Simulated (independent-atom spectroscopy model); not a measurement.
Ion backscattering of NaErGeO₄

Material: NaErGeO₄, density 5.759 g/cm³ (from a DFT-relaxed cell). Calculated for a thin film: kinematic factor at the mean atomic weight, Rutherford cross section in the laboratory frame with L'Ecuyer screening, area = atoms × cross section. Energy loss, isotope splitting and nuclear resonances are left out, resolution is ideal, and atoms about as light as the ion give no peak.

Conditions: 2 MeV ⁴He ions, scattering angle 160°.

```tsv
energy (keV)	assignment	relative intensity	kinematic factor	cross section (b/sr)
742	O	5.0	0.3708	0.0780
1011	Na	2.5	0.5053	0.157
1615	Ge	22.2	0.8073	1.40
1823	Er	100.0	0.9113	6.28
```

Q: How do the shares of the listed intensity compare with the atomic fractions?

A: Er: 77.1 % of the intensity, 14.3 % of the atoms; Ge: 17.1 % of the intensity, 14.3 % of the atoms; O: 3.8 % of the intensity, 57.1 % of the atoms; Na: 1.9 % of the intensity, 14.3 % of the atoms. The Rutherford cross section grows roughly as Z².
